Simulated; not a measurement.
Cr2GeC in space group P6_3/mmc (No. 194; Cr on 4f, Ge on 2d, C on 2a) at seven volumes, DFT-PBEsol with PAW potentials, shape and atoms relaxed at each. One row is withheld.

```json
[
 {"V (Å³/atom)": "9.842", "P (GPa)": "25.69"},
 {"V (Å³/atom)": "10.166", "P (GPa)": "15.69"},
 {"V (Å³/atom)": "10.491", "P (GPa)": "7.17"},
 {"V (Å³/atom)": "10.815", "P (GPa)": "0.00"},
 {"V (Å³/atom)": "11.139", "P (GPa)": "-6.05"},
 {"V (Å³/atom)": "11.464", "P (GPa)": "?"},
 {"V (Å³/atom)": "11.788", "P (GPa)": "-15.37"}
]
```

Fit the shown pressures and predict the withheld one.

Third-order Birch–Murnaghan: P = (3/2)B₀(x^(7/2) − x^(5/2))[1 + (3/4)(B′ − 4)(x − 1)] with x = (V₀/V)^(2/3). Least squares on the six rows gives V₀ = 10.816 Å³/atom, B₀ = 218.5 GPa, B′ = 4.68. At V = 11.464, x = 0.9620 and P = -11.10 GPa. The run itself gave -11.11 GPa.

The workflow started from a Materials Project entry (that database holds measured and hypothetical structures alike); the Crystallography Open Database copy checked does not list it. Whether it is the stable phase at ambient conditions was not checked. Symmetry was held in the PBEsol relaxation; whether a distortion lowers the energy is not shown. The workflow began spin-polarised and lost its moments.

Potentials: the later of the program's two PAW sets.
